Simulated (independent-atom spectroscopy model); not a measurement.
**Ion backscattering of Zr₃Rh₅**

Material: Zr₃Rh₅, density 9.927 g/cm³ (from a DFT-relaxed cell). Simulated ion backscattering from a thin film (Rutherford cross sections with L'Ecuyer screening, mean atomic weights, no energy loss or resonances); ideal resolution, and atoms about as light as the ion give no peak.

Input settings:

```yaml
task: "rbs"
elements: ["Zr", "Rh"]
counts: [3, 5]
density: 9.927   # g/cm^3
ion: "He"
ion_energy: 2.0   # MeV
scattering_angle: 170   # deg
```

Conditions: 2 MeV ⁴He ions, scattering angle 170°.

| energy (keV) | assignment | relative intensity | kinematic factor | cross section (b/sr) |
| --- | --- | --- | --- | --- |
| 1680 | Zr | 47.4 | 0.8401 | 2.08 |
| 1714 | Rh | 100.0 | 0.8569 | 2.64 |
